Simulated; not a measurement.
**Sr2LuRh2, settings compared**

Launch command:

```bash
dft run input.yaml --threads 1 --pin off --max-ram 2560MiB --backend cpu --events-out ev --progress --plain --runs-dir out
```

The input file (plane waves):

```yaml
crystal:
  lattice:
    - [0.0, 4.43659689, 0.0]
    - [4.43659689, 0.0, 0.0]
    - [2.21829845, 2.21829845, -5.44466316]
  atoms:
    - { symbol: Sr, position: [0.362, 0.362, 0.276] }
    - { symbol: Sr, position: [0.638, 0.638, 0.724] }
    - { symbol: Lu, position: [0.0, 0.0, 0.0] }
    - { symbol: Rh, position: [0.75, 0.25, 0.5] }
    - { symbol: Rh, position: [0.25, 0.75, 0.5] }
  symmetry: { tolerance: 0.0003 }
kpoints:
  mp_grid: { grid: [5, 5, 5], shift: [0, 0, 0] }
magnetization:
  spin_polarized: false
scf:
  occupations: { method: gaussian, width: 0.0112 }
hamiltonian:
  pseudopotentials: { kind: paw }
  xc: r2scan
basis:
  ecutwfc: 500
output:
  forces: true
  stress: true
  eigenvalues: true
```

Origin of the cell: a known structure type with other elements, at an estimated volume, so it need not be a known compound.

Output of this run (shortened):

```
Pseudopotentials: kind: paw
Pseudopotential: Sr, paw, valence charge 10, recommended cutoff 500 eV (meta_gga), Sr.paw
Pseudopotential: Lu, paw, valence charge 25, recommended cutoff 500 eV (meta_gga), Lu.paw
Pseudopotential: Rh, paw, valence charge 17, recommended cutoff 500 eV (meta_gga), Rh.paw
Functional definition: r2SCAN
  exchange = r2scan_x(k0 = k0, k1 = k1, a1 = a1)
  correlation = r2scan_c
Crystal: 5 atoms, lattice volume = 107.169 Å³
Basis set: ecut = 500 eV, 2751 PW (Γ), exchange–correlation on 144×144×192 points (64 copies of the dense FFT grid, shifted against one another)
Bands: 48, of which v1, the nominal top of the filled ones, is band 40 counted from 1 (39 counted from 0)
Symmetry: 16 space group operations
[… 11 lines left out …]
Initial density: superposition of atomic densities (neutral atoms: chi_scale 0, normalization atom), corrected by the library's trained network
Functional: x = r2scan, c = r2scan; τ floored in thin density (d = 2e-4 eV/Å³)
SCF iter   1: F=—  HF=-34680.936055 eV  Δρ=1.52e-2  dr2=4.14e-1  dr2_τ=9.54e-2
SCF iter   2: F=—  HF=-34681.148770 eV  Δρ=7.76e-3  dr2=4.41e-2  dr2_τ=1.89e-2  defer=43
SCF iter   3: F=—  HF=-34681.142377 eV  Δρ=4.33e-3  dr2=1.77e-2  dr2_τ=7.87e-4  defer=25
SCF iter   4: F=—  HF=-34681.142514 eV  Δρ=1.90e-3  dr2=5.49e-3  dr2_τ=5.25e-4  defer=35
SCF iter   5: F=—  HF=-34681.140444 eV  Δρ=7.96e-4  dr2=8.19e-4  dr2_τ=3.76e-5  defer=17
SCF iter   6: F=—  HF=-34681.140420 eV  Δρ=4.12e-4  dr2=2.84e-4  dr2_τ=1.63e-5  defer=17
SCF iter   7: F=—  HF=-34681.140410 eV  Δρ=1.11e-4  dr2=2.05e-5  dr2_τ=4.82e-7  defer=17
SCF iter   8: F=—  HF=-34681.140399 eV  Δρ=2.41e-5  dr2=7.79e-7  dr2_τ=2.74e-8  defer=17
SCF iter   9: F=—  HF=-34681.140399 eV  Δρ=9.64e-6  dr2=1.61e-7  dr2_τ=7.24e-9  defer=17
SCF iter  10: F=-34681.140399 eV  HF=-34681.140399 eV  Δρ=1.65e-6  dr2=3.67e-9  dr2_τ=1.79e-10
SCF 1 converged in 10 iterations: F = -34681.140399 eV  dr2 = 3.67e-9
SCF converged after 10 iterations
Free energy (F): -34681.140399 eV
Harris-Foulkes:  -34681.140399 eV  (|F-HF|=1.81e-9)
Internal energy: -34681.139783 eV  (E = F + TS)
E sigma→0 (E₀):  -34681.140091 eV
Entropy (-TS):   -0.000616 eV (-0.123 meV/atom)
Fermi energy:    14.915532 eV
--- Per-component energies (eV) ---
  E_band       = -485.506873
  E_kinetic    = 2085.710201
  E_local      = -12574.635922  (includes V_loc(G=0)·N_el)
  E_nonlocal   = 1699.895421
  E_hartree    = 4895.204369
  E_xc         = -980.370294
  E_vxc        = -1284.097080  (∫ρ·V_xc dr)
  E_paw        = -20031.009574  (= ΣΔE_a)
  E_vpaw       = -280.903486  (= ΣTr[D̂ρ^β])
  E_aug_tail   = 0.001266  (compensation charges beyond the density's cutoff)
  E_vtau       = 78.115574  (kinetic-family band-sum trace: ∫τ·v_τ [+ j·A + Jᵃ·Aᵃ] dr)
  E_ewald      = -9775.580781
  E_core_change = -0.354469  (= ΣΔE_core)
  E_smearing   = -0.000616  (= −TS)
  Σ components = -34681.140399   (vs F -34681.140399, Δ=0.00e0)
--- Forces (eV/Å), atoms counted from 1 ---
  atom   1  Sr    -0.000000    -0.000000     1.827106
  atom   2  Sr     0.000000     0.000000    -1.827106
  atom   3  Lu    -0.000000    -0.000000     0.000000
  atom   4  Rh     0.000000    -0.000000     0.000000
  atom   5  Rh    -0.000000     0.000000    -0.000000
  max |Σ_I F_I| component: 4.44e-16 eV/Å
--- Stress (GPa, compression-positive) ---
       22.521260      -0.000000       0.000000
       -0.000000      22.521260       0.000000
        0.000000       0.000000       9.819099
  P = ⅓ Tr σ = 18.2872 GPa (182.872 kbar)
```

The same input was run again with these changes:

1. `basis.ecutrho_ratio` default → 12
2. `magnetization` { spin_polarized: false } → { spin_polarized: true } (starts: ferro); typed moments: Sr1 1, Sr2 1, Lu3 3, Rh4 2, Rh5 1
3. `basis.xc_grid` default → 3
4. `crystal.lattice` scaled; `scf.max_iter` default → 80

```
 run        end  SCF iterations  P (GPa)  max force component (eV/Å)  moment (μB)  ΔE(σ→0) (meV/atom)
base  converged              10    18.29                       1.827            –                   0
   1  converged              10    18.29                       1.827            –                0.01
   2  converged              21    18.29                       1.827         0.06               -0.04
   3  converged              10    18.29                       1.827            –                0.00
   4  converged              10   331.85                      21.831            –                   –
```

Energies are compared only where functional, datasets, charge and starting cell are the same.

Not properties of the system: run 4 (a lattice far too small).

Caveats of the base run: no moments, though an odd count or open d shells may carry them; no spin-orbit coupling, though heavy elements are present; the k mesh is coarse if the cell is a metal.

Run 2: a starting moment was lost; typed moments were cut to what the open shells hold.

The base run took 7.9 s of wall time on 1 CPU thread(s) of a shared host, from the program's own first density.
